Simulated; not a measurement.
Starting cell, NbN (rock salt):

```
NbN
1.0
    0.00000     2.20561     2.20561
    2.20561     0.00000     2.20561
    2.20561     2.20561     0.00000
N Nb
1 1
Direct
  0.00000   0.00000   0.00000
  0.50000   0.50000   0.50000
```

In this cell atom 2 (Nb, nearest neighbour N at 2.206 Å; its periodic images, 3.1 Å or more away, move with it) is moved by s along Cartesian z, unit vector (0.000, 0.000, 1.000); all other atoms and the cell stay fixed.

Computed with r2SCAN (plane waves to 500 eV, PAW, scalar-relativistic). k mesh 15×15×15 (Γ-centred), Fermi-Dirac smearing 0.05 eV. Energies are smeared free energies. With partly filled bands, energies and forces of such displacements shift with the k mesh and the smearing. NbN is run without spin polarisation. NbN was relaxed with its symmetry unable to fall. This is a high-temperature form of NbN. ΔE is measured from the undisplaced structure.

Successive frames, forces in eV/Å:

| frame | ΔE (eV/cell) | F on N1 | F on Nb2 |
|---|---|---|---|
| s = 0.088 Å | 0.027 | (0.000, 0.000, 0.655) | (0.000, 0.000, -0.655) |
| s = 0.000 Å | 0.000 | (0.000, 0.000, 0.000) | (0.000, 0.000, 0.000) |
| s = -0.088 Å | 0.027 | (0.000, 0.000, -0.655) | (0.000, 0.000, 0.655) |

Question: What are the energy and the forces in the next frame, s = -0.176 Å?

Answer: ΔE (eV/cell) = 0.121.

| atom | Fx | Fy | Fz |
|---|---|---|---|
| N1 | 0.000 | 0.000 | -1.491 |
| Nb2 | 0.000 | 0.000 | 1.491 |

(For displaced atoms, the force is minus the slope of the energy, and its curvature is a force constant, which sets phonon frequencies.)
